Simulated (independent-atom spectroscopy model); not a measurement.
## Photoelectron survey of SrZnH₆O₅

Material: SrZnH₆O₅, density 2.958 g/cm³ (from a DFT-relaxed cell). Peak areas are calculated for a homogeneous solid (computed cross sections, dipole angular factors, TPP-2M paths, tabulated binding energies of the elements, no chemical shifts). The TPP-2M gap parameter is set to 0, which shortens the paths if the solid is an insulator. Listed are full shells bound by more than 14 eV, with kinetic energy above 150 eV and area above 1 % of the strongest (a doublet is listed only if both partners pass the cuts on binding and kinetic energy, and then whole if its stronger partner passes 1 %); Auger lines and the 2s levels of N, O and F are left out, and shallow levels are bands in real solids.

Conditions: photon energy 1253.6 eV, 90° between source and analyser.

```csv
binding energy (eV),assignment,relative intensity
20.1,Sr 4p3/2,4.4
21.6,Sr 4p1/2,2.3
38.9,Sr 4s,2.5
88.6,Zn 3p3/2,16.2
91.4,Zn 3p1/2,8.3
134.2,Sr 3d5/2,26.4
136.0,Sr 3d3/2,18.2
139.8,Zn 3s,8.6
270.0,Sr 3p3/2,31.8
280.3,Sr 3p1/2,16.1
358.7,Sr 3s,12.9
532.0,O 1s,100.0
1021.8,Zn 2p3/2,51.5
1044.9,Zn 2p1/2,24.7
```

No peak is listed for H: its lines are not excited, lie outside the range or fall under the cut.
